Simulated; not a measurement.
The relaxed structure here is a generated cell of ZrRh: the first start was made by placing the elements on the sites of a structure type, and the end was not matched to a known phase here, so it may be hypothetical.

One stationary structure of ZrRh. Calculation: PBEsol (plane waves to 420 eV, PAW, scalar-relativistic).

```
CELL_PARAMETERS angstrom
      3.44747     0.00000     0.00000
     -1.72373     2.98559     0.00000
      0.00000     0.00000    14.33699
ATOMIC_POSITIONS crystal
  Zr 0.33333 0.66667 0.12478
  Zr 0.66667 0.33333 0.62478
  Zr 0.66667 0.33333 0.87522
  Zr 0.33333 0.66667 0.37522
  Rh 0.00000 0.00000 0.00000
  Rh 0.00000 0.00000 0.50000
  Rh 0.33333 0.66667 0.75000
  Rh 0.66667 0.33333 0.25000
```

Task: Find the space group and the Wyckoff positions (tolerance 0.01 Å).

Result: Space group P6₃/mmc (No. 194); a = 3.447 Å, b = 3.447 Å, c = 14.337 Å, α = 90.00°, β = 90.00°, γ = 120.00°

```
atom  site  symmetry       x       y       z
----  ----  --------  ------  ------  ------
Zr      4f       3m.  0.3333  0.6667  0.1248
Rh      2a      -3m.  0.0000  0.0000  0.0000
Rh      2d      -6m2  0.6667  0.3333  0.2500
```

This is the AFLOW prototype AB_hP8_194_ad_f (B_i, as in TiAs).

Task: Give the shortest distances between elements (the closest pairs, up to four, under 3.6 Å).

Result: Rh–Zr 2.68 Å; Zr–Zr 3.45 Å; Rh–Rh 3.45 Å.

- Volume per atom: 18.45 Å³
- Band gap: zero (metallic)
- Density of states at the Fermi level: about 0.43 states/eV/atom (0.05 eV Fermi–Dirac broadening, 16×16×4 k-mesh)

The calculation was run without spin polarisation, so magnetism was not tested.

The run could not lose the symmetry of its start, so the end can be a saddle point.
